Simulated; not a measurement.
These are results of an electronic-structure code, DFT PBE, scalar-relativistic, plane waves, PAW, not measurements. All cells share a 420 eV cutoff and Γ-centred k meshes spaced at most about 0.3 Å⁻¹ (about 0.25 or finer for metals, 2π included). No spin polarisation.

Formation energies are uncorrected and refer to the elements' standard structures at the same level.

These are static total energies at zero pressure.

The competitors are the elements and 5 reference phases of this chemical system (from databases or known types: Sc2Al, Sc3Al, ScAl, ScAl2, ScAl3), relaxed at the same level; other known phases may be missing.

Question: Propose a crystal containing Sc and Al that lies within 0.1 eV/atom of the hull of database phases or under it, and is metallic.

Answer: ScAl₃, space group I4/mmm (No. 139), at -0.363 eV/atom against the elements, with no gap on its mesh. Sc is surrounded by 12 Al at 2.84–2.98 Å; around Al on a site of symmetry 4/mmm lie 4 Sc at 2.84 Å and 8 Al at 2.98 Å; Al on a site of symmetry -4m2 is surrounded by 8 Al at 2.84–2.98 Å and 4 Sc at 2.98 Å.

```
Sc Al
1.0
    -2.01166    2.01166    4.40911
     2.01166   -2.01166    4.40911
     2.01166    2.01166   -4.40911
Sc Al
1 3
Direct
  0.00000 0.00000 0.00000
  0.50000 0.50000 0.00000
  0.75000 0.25000 0.50000
  0.25000 0.75000 0.50000
```

The lowest competing phase:

| phase | space group | source | share of atoms | ΔE_f (eV/atom) |
| --- | --- | --- | --- | --- |
| ScAl3 | Pm-3m (No. 221) | Materials Project | 1.0000 | -0.453 |

The candidate lies 90 meV/atom above it. The same end was reached from a Materials Project cell. It is metastable at best. Whether it is a true minimum wasn't tested by phonons. It has the TiAl3 (D0_22) type. The answer needn't be unique; the calculation gave this one.
